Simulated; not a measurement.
Task: Free-standing sheets of SnSe (started from the puckered layer) and P (puckered layer) are relaxed with DFT-LDA with PAW potentials. Aligned at the vacuum level, what band offsets and what type of junction result?

Result: SnSe: VBM -4.26, CBM -3.69 eV; P: VBM -5.02, CBM -4.46 eV. Valence offset 0.76 eV (SnSe higher), conduction offset 0.78 eV (P lower): type III (broken gap).

In this LDA relaxation the SnSe sheet loses nearly all of its in-plane polar distortion and ends almost square (4.192 × 4.194 Å); its band edges belong to that structure.

Natural alignment of Kohn–Sham levels: no interface dipole, strain or quasiparticle shift. LDA gaps are typically too small, so the broken gap found here may become a staggered one (type II) with quasiparticle levels.

All cells were relaxed under the symmetry of their starts (and spin orders); stability against distortions was not tested throughout. Spin–orbit coupling is left out wherever it is not named.

Potentials: the later of the program's two PAW sets.
